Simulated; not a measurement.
Candidates compared on computed values. Thin layers cut the heat carried by phonons with long mean free paths, so a crystal that relies on these loses a larger share of its bulk conductivity.

The yardstick is GaAs. Boundaries 500 nm apart add a scattering rate |v|/L to each mode. Flux 2 GW/m² across the layer. Every κ, the film's too, is a mean over crystal directions. GaS and MoS2 are layered and conduct far worse across their sheets than along them, so a film with its sheets lying flat would have a much larger temperature drop than this mean gives.

Computed with a plane-wave PAW program. bulk κ: LDA, phonon Boltzmann equation with three-phonon and isotope scattering, 300 K, full solution, mean over directions; bulk κ by relaxation time, film κ, the median mean free path: LDA, phonon Boltzmann equation with three-phonon and isotope scattering, 300 K, relaxation-time approximation.

Runs started from generated or typed cells of the structure named: GaS; CdS; GaAs; MoS2; MgS; ZnS. Spin–orbit coupling is left out unless named. LDA has no dispersion term, so the spacing of layers, chains or molecules in GaS, MoS2 can be off by several percent.

Model: share kept = film value/bulk value, both by relaxation time; drop = flux × thickness/κ; relative value = κ_film/κ_film,ref.

```tsv
crystal	bulk κ (W/(m·K))	bulk κ, relaxation time (W/(m·K))	κ at 500 nm (W/(m·K))	median mean free path (nm)	share kept (%)	temperature drop (K)	film κ (relative)
GaS (P6₃/mmc)	37	33	23	190	[?]	[?]	[?]
CdS (zinc blende)	24	22	14	200	64	71	0.50
GaAs (zinc blende), reference	44	42	28	200	67	36	1.00
MoS2 (P6₃/mmc)	98	88	56	200	[?]	[?]	[?]
MgS (rock salt)	26	24	20	23	83	50	0.71
ZnS (wurtzite)	60	58	31	590	[?]	[?]	[?]
```

Task: Complete the blanks.

Result: 
- ZnS: share kept: 100 × 31/58 = 53 %; temperature drop: 2 GW/m² × 500 nm/31 = 32 K; relative film κ: 31/28 = 1.11.
- GaS: share kept: 100 × 23/33 = 70 %; temperature drop: 2 GW/m² × 500 nm/23 = 43 K; relative film κ: 23/28 = 0.82.
- MoS2: share kept: 100 × 56/88 = 64 %; temperature drop: 2 GW/m² × 500 nm/56 = 18 K; relative film κ: 56/28 = 2.0.

In order of relative film κ, highest first: MoS2 (2.0 ± 0.36), ZnS (1.11 ± 0.20) ≈ GaAs (1.00 ± 0.18) ≈ GaS (0.82 ± 0.15) ≈ MgS (0.71 ± 0.13), CdS (0.50 ± 0.090). The ± follows from allowances picked for this note (film κ 15 %, 10 % for the model), carried to first order and added in quadrature, each row's own inputs moving alone; ≈ joins neighbours closer than their two ± added in quadrature. Only MoS2 clearly beats the reference on this figure, and only in the mean over directions: its lead doesn't hold for heat flowing across its sheets.

Four-phonon, defect and interface scattering are left out, and supercells and meshes follow a common rule, not a convergence test for each crystal. The rows are a sample and no shortlist: familiar crystals first, some related and some not, whatever their agreement with measurement; tables with many equal figures were not kept. As a rule kept out of such tables: 4f compounds, open-shell compounds run without a Hubbard term, cells found unstable in the tests at hand, cells close to a higher symmetry, and runs set to a pressure or over 12 % in volume from the crystal's fullest run.
